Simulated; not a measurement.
A trial structure of Ta₂GaNi₃ was built thus: random cell by space group and Wyckoff sites (P-62m, No. 189). The dimensions are guesses.

```cif
data_structure
_symmetry_space_group_name_H-M 'P-62m'
_symmetry_Int_Tables_number 189
_cell_length_a 4.7280
_cell_length_b 4.7280
_cell_length_c 4.3160
_cell_angle_alpha 90.000
_cell_angle_beta 90.000
_cell_angle_gamma 120.000
_cell_volume 83.55
loop_
_atom_site_label
_atom_site_type_symbol
_atom_site_symmetry_multiplicity
_atom_site_Wyckoff_symbol
_atom_site_fract_x
_atom_site_fract_y
_atom_site_fract_z
_atom_site_occupancy
Ta1 Ta 2 c 0.33333 0.66667 0.00000 1
Ga1 Ga 1 a 0.00000 0.00000 0.00000 1
Ni1 Ni 3 g 0.31049 0.00000 0.50000 1
```

Method: DFT PBE, scalar-relativistic, plane waves, PAW. Cutoff 420 eV, Gaussian smearing, Γ-centred meshes. Cell and atoms relax first on a coarse mesh and then on a finer one. In between, the cell is made exact in the group found at 0.06 Å. In metals the finer mesh still leaves noise of several meV/atom or more. The steps can't lower the symmetry of their start. Collinear spin, starting moments Ni 2.0 (×3) μB; they died out on the coarse mesh, so the last step has no spin.

A guess keeps its type if space group and coordination stay and the shape of the cell changes little (axis ratios within about 15 %, angles within 6°); the volume may change.

**Question.** Does it keep its structure type, or change into something else?

**Answer.** It keeps its type. The symmetry stays P-62m (No. 189). The volume per atom grows by 1.3 %, from 13.9 to 14.1 Å³. The shortest distance goes from 2.54 Å (Ni–Ni) to 2.57 Å (Ga–Ni). The ratio c/a of the conventional cell changes by a factor of 0.93. Counting neighbours within 15 % of an atom's shortest distance, the start has Ga 12, Ni 12, Ta 12 and the end Ga 12, Ni 12, Ta 12.

The zero of energy is the elements' standard structures at the same level; no fitted shifts are applied.

**Question.** At what energy does it end?

**Answer.** −0.08 eV/atom. Whether it is stable depends on the other phases of the system, which aren't compared here.

The last run used a 12×12×10 mesh (in the run's order of axes) for its 6-atom cell and Gaussian smearing of 0.10 eV. These runs have no spin–orbit coupling, which can matter for Ta. Trial moments died out on the coarse mesh, so the last step has no spin; another magnetic start might hold. A structure relaxed within its symmetry needn't be a true minimum.

Wall-clock times with 6 atoms in the input, where recorded: PBE single point, 4.8 s; PBE cell relaxation (2 runs), 27 to 37 s each. They ran on 4 threads of Intel Xeon 6975P-C (Granite Rapids). Launch command: `dft run input.yaml --threads 4 --pin off --max-ram 8192MiB --backend cpu --events-out ev --progress --plain --runs-dir out`. This isn't a like-for-like benchmark. The hosts were shared with other jobs. The program was a development build.
